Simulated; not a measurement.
Phonons of a relaxed structure of ScAu by density-functional perturbation theory (low response-accuracy setting, no LO–TO term) at Γ and zone-boundary points with q components 0 or ½ of the primitive reciprocal vectors. All values below come from PBEsol (plane waves to 420 eV, PAW, scalar-relativistic). Γ-centred k-mesh 14×14×14, Fermi–Dirac smearing 0.05 eV. The values are rounded to 5 cm⁻¹; in metals and narrow-gap cells they move by 10 % and more with mesh and smearing.

```
ScAu
1.0
    3.35622     0.00000     0.00000
    0.00000     3.35622     0.00000
    0.00000     0.00000     3.35453
Sc Au
1 1
Direct
  0.50000   0.50000   0.00000
  0.00000   0.00000   0.50000
```

Space group Pm-3m (No. 221), CsCl type.

```json
[
 {"q": "Γ", "wavenumbers (cm⁻¹; i marks imaginary)": "0 (×3), 150 (×3)"},
 {"q": "(½, 0, 0)", "wavenumbers (cm⁻¹; i marks imaginary)": "60 (×2), 70, 155 (×2), 265"},
 {"q": "(½, ½, 0)", "wavenumbers (cm⁻¹; i marks imaginary)": "20i (×2), 40, 135, 220 (×2)"},
 {"q": "(0, 0, ½)", "wavenumbers (cm⁻¹; i marks imaginary)": "60 (×2), 70, 155 (×2), 265"}
]
```

Weak imaginary modes at (½, ½, 0) (20i cm⁻¹); so soft a mode may come from the coarse k-mesh, and no lower structure confirms it here.

Following the mode at (½, ½, 0) (one member of a degenerate set): The pattern moves Sc by 0.49, Au by 1.00 (largest amplitude of each element, relative to the largest of all) and lowers the symmetry to Cmmm (No. 65) in a cell of 4 atoms. On relaxation it ends in Cmmm (No. 65), which differs from the parent in cell or symmetry but not in energy within the accuracy of the k-meshes; volume -0.1 %.

```cif
data_Au4Sc4
_chemical_formula_sum 'Sc4 Au4'
_space_group_name_H-M_alt 'Cmmm'
_space_group_IT_number 65
_space_group_name_Hall '-C 2 2'
_cell_length_a 6.71392
_cell_length_b 6.78796
_cell_length_c 3.31448
_cell_angle_alpha 90.000
_cell_angle_beta 90.000
_cell_angle_gamma 90.000
loop_
_atom_site_label
_atom_site_type_symbol
_atom_site_symmetry_multiplicity
_atom_site_Wyckoff_symbol
_atom_site_fract_x
_atom_site_fract_y
_atom_site_fract_z
_atom_site_occupancy
Sc1 Sc 4 g 0.24015 0.00000 0.00000 1
Au1 Au 4 j 0.50000 0.23004 0.50000 1
```
(The calculation used a cell of 4 atoms; values per cell refer to that cell.)

No spin polarisation in the result.
